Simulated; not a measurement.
**Ga₃B₂As and its competing phases**

Theory: DFT PBE, scalar-relativistic, plane waves, PAW. All cells share a 420 eV cutoff and Γ-centred k meshes spaced at most about 0.3 Å⁻¹ (about 0.25 or finer for metals, 2π included). No spin polarisation.

Formation energies are uncorrected and refer to the elements' standard structures at the same level.

Temperature and zero-point effects are left out. The reference form of As is held partly by dispersion forces, which this level lacks.

The competitors are the elements and 4 reference phases of this chemical system (from databases or known types: B6As, BAs, Ga3As, GaAs), relaxed at the same level; other known phases may be missing.

The candidate was reached from: Pr3MgAl2 type (P4/mmm).

```xyz
6
Lattice="3.1587 0.0000 0.0000 0.0000 3.1587 0.0000 0.0000 0.0000 8.9482" Properties=species:S:1:pos:R:3 pbc="T T T"
Ga    1.5794    1.5794    1.9041
Ga    1.5794    1.5794    4.4741
Ga    1.5794    1.5794    7.0440
B     0.0000    0.0000    3.6490
B     0.0000    0.0000    5.2991
As    0.0000    0.0000    0.0000
```

The lowest competing mixture at this composition:

```json
{"phase": "Ga", "space group": "-", "source": "element", "share of atoms": "0.3889", "ΔE_f (eV/atom)": "-0.0013"}
{"phase": "B6As", "space group": "R-3m (No. 166)", "source": "Materials Project", "share of atoms": "0.3889", "ΔE_f (eV/atom)": "-0.174"}
{"phase": "GaAs", "space group": "F-43m (No. 216)", "source": "COD", "share of atoms": "0.2222", "ΔE_f (eV/atom)": "-0.352"}
```

The lowest database cell of Ga (-0.0013) lies slightly below the reference, hence the non-zero entry.

**Question.** What are the hull's energy here, the candidate's formation energy and its margin?

**Answer.** The hull lies at -0.146 eV/atom, the weighted sum of the last column. The candidate has 0.733 eV/atom, which is 0.88 eV/atom above it. The candidate matches no cell in the subsets of the Crystallography Open Database and the Materials Project at hand. A phase this far over the hull is unlikely to be made. It holds B–B pairs (shortest 1.65 Å).
